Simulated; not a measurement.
Method: DFT PBE, scalar-relativistic, plane waves, PAW. No spin polarisation.

A search for Rb3Sr2P3 relaxed 27 candidates briefly (structure types from databases with the species swapped and random cells on Wyckoff sites, of up to 8 atoms) and refined the best few, then tested the leader with random kicks.

Formation energies are uncorrected and refer to the elements' standard structures at the same level. The references include black phosphorus.

Question: What did the search find?

Answer: Space group Cm (No. 8), monoclinic, a = 10.553 Å, b = 5.214 Å, c = 9.921 Å, β = 101.8°. Rb on its first site is surrounded by 2 P at 3.30 Å, 1 Sr at 3.50 Å, 3 P at 3.56–3.61 Å and 3 Rb at 3.58–3.64 Å; Rb on its second site is surrounded by 6 P at 3.40–3.66 Å, 2 Sr at 3.42 Å, 4 Sr at 3.63–3.79 Å, 1 Rb at 4.17 Å and 1 P at 4.32 Å; Rb on its third site is surrounded by 3 Rb at 3.58–3.64 Å, 4 P at 3.75–3.86 Å, 3 Sr at 4.01–4.15 Å, 1 P at 4.12 Å, 1 Rb at 4.17 Å and 1 Sr at 4.49 Å; Sr on its first site has 3 P at 2.94–3.11 Å, 1 P at 3.62 Å, 3 Rb at 3.64–3.79 Å and 3 Rb at 4.01–4.15 Å; P on its first site is surrounded by 1 P at 2.30 Å, 3 Sr at 2.94–3.05 Å, 3 Rb at 3.30–3.40 Å, 1 Rb at 3.62 Å and 1 Sr at 3.70 Å; 3 more sites not described. It came from a cell built on the sites of a database cell of Y2Mg3Zn3 (R3m), after a further fall when its atoms were moved at random. Its energy over the elements is −0.522 eV/atom, and it has a gap of 0.52 eV on the mesh. Its phonons weren't computed. With its atoms moved at random it came back. 1 other screened cell within 0.15 eV/atom of the leader went unrefined.

```xyz
8
Lattice="5.2766 -2.6069 0.0000 5.2766 2.6069 0.0000 -2.0252 0.0000 9.7120" Properties=species:S:1:pos:R:3 pbc="T T T"
Rb    6.8516    0.0000    2.8105
Rb    1.3597    0.0000    6.8373
Rb    3.6041    0.0000    1.2935
Sr    8.7401    0.0000    8.6119
Sr    4.7809    0.0000    5.6266
P     8.4833    0.0000    5.6813
P    -0.5890    0.0000    3.9197
P     5.1372    0.0000    8.9232
```

It is the lowest that this search found, not a proven ground state; larger cells weren't tried, and a mixture of other phases may lie lower. Kohn–Sham gaps at this level usually fall short of measured ones. The reference form of P is held partly by dispersion forces, which this level lacks. The runs of the search kept here took about 360 CPU minutes on Arm Neoverse V1, a shared host. Some types were kept out of the candidates beforehand, so the set may lack a known form.
